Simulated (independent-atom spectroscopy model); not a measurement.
# Ion backscattering of Ba₂NdNbCu₂O₈

Material: Ba₂NdNbCu₂O₈, density 6.522 g/cm³ (from a DFT-relaxed cell). Calculated for a thin film: kinematic factor at the mean atomic weight, Rutherford cross section in the laboratory frame with L'Ecuyer screening, area = atoms × cross section. Energy loss, isotope splitting and nuclear resonances are left out, resolution is ideal, and atoms about as light as the ion give no peak.

Conditions: 0.3 MeV ¹H ions, scattering angle 160°.

```tsv
energy (keV)	assignment	relative intensity	kinematic factor	cross section (b/sr)
234.9	O	8.4	0.7830	0.970
282.1	Cu	27.4	0.9404	12.7
287.6	Nb	27.1	0.9588	25.1
291.6	Ba	100.0	0.9719	46.3
292.0	Nd	57.2	0.9733	53.0
```
